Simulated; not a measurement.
An input:

Input:
```yaml
crystal:
  lattice:
    - [4.3618440059, 0.0, 0.0]
    - [-2.180922003, 3.7774677165, 0.0]
    - [0.0, 0.0, 5.4866790745]
  atoms:
    - { symbol: Bi, position: [0.3333333333, 0.6666666667, 0.25] }
    - { symbol: Bi, position: [0.6666666667, 0.3333333333, 0.75] }
    - { symbol: Pt, position: [0.0, 0.0, 0.5] }
    - { symbol: Pt, position: [0.0, 0.0, 0.0] }
kpoints:
  mp_grid: { grid: [11, 11, 8] }
  band_path:
    path:
      - [[0.0, 0.0, 0.0], [0.5, 0.0, 0.0], [0.3333333333, 0.3333333333, 0.0], [0.0, 0.0, 0.0], [0.0, 0.0, 0.5], [0.5, 0.0, 0.5], [0.3333333333, 0.3333333333, 0.5], [0.0, 0.0, 0.5]]  # Γ-M-K-Γ-A-L-H-A
      - [[0.5, 0.0, 0.5], [0.5, 0.0, 0.0]]  # L-M
      - [[0.3333333333, 0.3333333333, 0.5], [0.3333333333, 0.3333333333, 0.0]]  # H-K
    npoints: 12
basis: { xc_grid: 2 }
hamiltonian:
  xc: pbesol
  pseudopotentials: { kind: paw }
scf:
  n_extra_bands: 8
  convergence: { dr2_threshold: 0.0000000001 }
  occupations: { method: gaussian, width: 0.1 }
checkpoint: { write: metal.run }
output:
  forces: true
  stress: true
  eigenvalues: true
  cutoff_correction: 700 eV
  dos:
    e_range: [-15.0, 12.0]
    de: 0.05
    nscf_kmesh: { grid: [16, 16, 12] }
    projected: { site_lists: { cell: [Bi, Pt] } }
```

Question: How many symmetry operations and irreducible k-points will the run report?

Answer: 24 operations, 80 of 968 k-points.

Question: With a cutoff of 420 eV, how many plane waves at Γ?

Answer: 1789.

It took about 60 core-seconds (a rough figure) on shared server cores.

Space group P6_3/mmc (NiAs type). The workflow started from a Materials Project entry (that database holds measured and hypothetical structures alike); the Crystallography Open Database files this formula in space group No. 194, but the cells were not matched. Its standing as an ambient phase is unchecked. Symmetry was held in the PBEsol relaxation; of distortions, only those at the zone centre were tested. No spin polarisation was allowed. Spin–orbit coupling is left out wherever it is not named.

Potentials: the later of the program's two PAW sets.

The program is a plane-wave DFT code.
